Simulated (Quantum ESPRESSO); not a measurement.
```
WTe2
1.0
    3.49941     0.00000     0.00000
   -1.74970     3.03058     0.00000
    0.00000     0.00000    13.73041
Te W
4 2
Cartesian
  0.00000   2.02039  12.12386
  1.74970   1.01019   1.60655
  1.74970   1.01019   5.25866
  0.00000   2.02039   8.47175
  0.00000   2.02039   3.43260
  1.74970   1.01019  10.29781
```

Cell and atoms were relaxed with PBE+D3(BJ) from Materials Project entry mp-1019322, within its symmetry.

Q: What does PBEsol (pw.x of Quantum ESPRESSO, ONCV potentials, with spin-orbit coupling) give for the electronic structure near the Fermi level?

A: The PBEsol gap is indirect, 0.54 eV, from K to 43 % of the way from K to Γ; the smallest direct gap is 0.76 eV. 

The structure is a Materials Project entry; no match was found in the copy of COD used, and its stability was not checked.
